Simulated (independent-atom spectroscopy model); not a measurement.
X-ray reflectivity of ZrN / InP

Simulated: specular X-ray reflectivity by Parratt recursion with Névot-Croce roughness and Henke factors; no beam divergence or background; θ is the grazing angle of incidence, not 2θ. Photon energy 8047.8 eV; layers from the top.

| layer | density (g/cm³) | thickness (nm) | roughness of its top (nm) |
| --- | --- | --- | --- |
| ZrN | 6.89 | 23.7 | 0.15 |
| InP | 4.81 | substrate | 0.22 |

```csv
θ (°),log₁₀ R
0.09,-0.01
0.13,-0.02
0.17,-0.02
0.21,-0.03
0.25,-0.04
0.29,-0.06
0.33,-0.10
0.37,-0.34
0.41,-1.14
0.45,-1.01
0.49,-1.48
0.53,-1.84
0.57,-1.63
0.61,-1.81
0.65,-2.32
0.69,-2.30
0.73,-2.13
0.77,-2.30
0.81,-2.75
0.85,-2.76
0.89,-2.54
0.93,-2.63
0.97,-3.01
1.01,-3.19
1.05,-2.92
1.09,-2.89
1.13,-3.16
1.17,-3.52
1.21,-3.32
1.25,-3.16
1.29,-3.29
1.33,-3.66
1.37,-3.72
1.41,-3.46
1.45,-3.44
1.49,-3.70
1.53,-4.02
1.57,-3.80
1.61,-3.64
1.65,-3.75
1.69,-4.09
1.73,-4.17
1.77,-3.90
1.81,-3.85
1.85,-4.08
1.89,-4.41
1.93,-4.23
1.97,-4.04
2.01,-4.10
2.05,-4.41
```

The reflectivity stays below one half from 0.37° on. Away from its ends the grid shows 10 minima deeper than 0.02 in log₁₀ R, and log₁₀ R is -4.4 at 2.05°.
